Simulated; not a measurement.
One crystal and one scan (scan of one atom of the cell) at two levels, PBE (plane waves to 420 eV, PAW, scalar-relativistic) and r2SCAN (plane waves to 500 eV, PAW, scalar-relativistic), each from its own relaxed cell and on its own mesh. The cell shown is that of PBE.

Relaxed TaC (rock salt):

```yaml
crystal:
  lattice:
    - [0.00000, 4.47586, 4.47586]
    - [2.23793, 0.00000, 2.23793]
    - [2.23793, 2.23793, 0.00000]
  atoms:
    - { symbol: C, position: [0.00000, 0.00000, 0.00000] }
    - { symbol: C, position: [0.50000, 0.00000, 0.00000] }
    - { symbol: Ta, position: [0.25000, 0.50000, 0.50000] }
    - { symbol: Ta, position: [0.75000, 0.50000, 0.50000] }
```

In each cell atom 1 (C, nearest neighbour Ta at 2.238 Å; its periodic images, 3.2 Å or more away, move with it) moves by s·(0.577, 0.577, 0.577) (along Cartesian [111]), the rest being held.

Energies are smeared free energies. Spin-orbit coupling is left out, though Ta is heavy. TaC is run without spin polarisation. TaC was relaxed with its symmetry unable to fall. With partly filled bands, energies and forces of such displacements shift with the k mesh and the smearing. Both scans cover s from -0.220 to 0.220 Å.

ΔE (meV/cell), each from the undisplaced structure of its own level:

| s (Å) | PBE | r2SCAN |
|---|---|---|
| -0.220 | 340 | withheld |
| -0.176 | 220 | 223 |
| -0.132 | 124 | 126 |
| -0.088 | 56 | 57 |
| -0.044 | 14 | 14 |
| 0.000 | 0 | 0 |
| 0.044 | 14 | 14 |
| 0.088 | 56 | 57 |
| 0.132 | 124 | 126 |
| 0.176 | 220 | 223 |
| 0.220 | 340 | withheld |

Problem. Estimate the r2SCAN value at -0.220 from the PBE value there and the ratio of the two levels in the two nearest given rows on that side of the minimum.

Solution. At -0.176 and -0.132 the ratio r2SCAN/PBE averages 1.015, which gives 1.015 × 340 = 345 meV/cell. The calculation gives 347 meV/cell, +2.1 % against PBE.

(For displaced atoms, the force is minus the slope of the energy, and its curvature is a force constant, which sets phonon frequencies.)
